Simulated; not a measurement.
## From formation energies to a reaction energy: TeAs

Method: DFT PBE, scalar-relativistic, plane waves, PAW. Settings: cutoff 420 eV, Γ-centred meshes spaced at most about 0.3 Å⁻¹, and about 0.25 Å⁻¹ or finer for metals (2π included), Gaussian smearing. No spin polarisation.

Energies over the elements count from the elements' standard structures at the same level, with no fitted energy shifts.

Temperature and zero-point effects are left out. No dispersion correction is applied, so the spacing and binding between layers, chains or molecules are poorly described (Te3As2 C2/m). Spin–orbit coupling, which can matter for Te, is left out. In TeAs Pm-3m an odd number of electrons in the primitive cell allows no gap without spin; a larger cell or a magnetic state could open one. The reference forms of As and Te are held partly by dispersion forces, which this level lacks.

A trial structure of TeAs (reached from: ErRh type (Pm-3m); relaxed: space group Pm-3m (No. 221), a = 3.612 Å) has a formation energy of 0.421 eV/atom. At its composition the lowest mixture among the elements and 2 reference phases computed alike (others may be missing) consists of these:

```json
{"phase": "As (solid)", "source": "element", "ΔE_f (eV/atom)": "-0.001"}
{"phase": "Te3As2 (C2/m)", "source": "COD", "ΔE_f (eV/atom)": "-0.016"}
```

The lowest database cell of As (-0.001) lies slightly below the reference, hence the non-zero entry.

Problem. Write the balanced decomposition and find its energy per atom, per formula unit and per mole of formula units.

Solution. Balancing Te and As gives 3 TeAs → As + Te3As2. The left side holds 6 atoms, and the products take 1/6 (As) and 5/6 (Te3As2) of them. The mixture therefore lies at 1/6 × (-0.001) + 5/6 × (-0.016) = -0.014 eV/atom. The reaction energy is -0.014 − (0.421) = -0.435 eV/atom. Times 2 atoms that is -0.870 eV per TeAs, and times 96.485 it is -84 kJ per mole of TeAs. Decomposition is downhill, so the trial structure is unstable against this mixture.
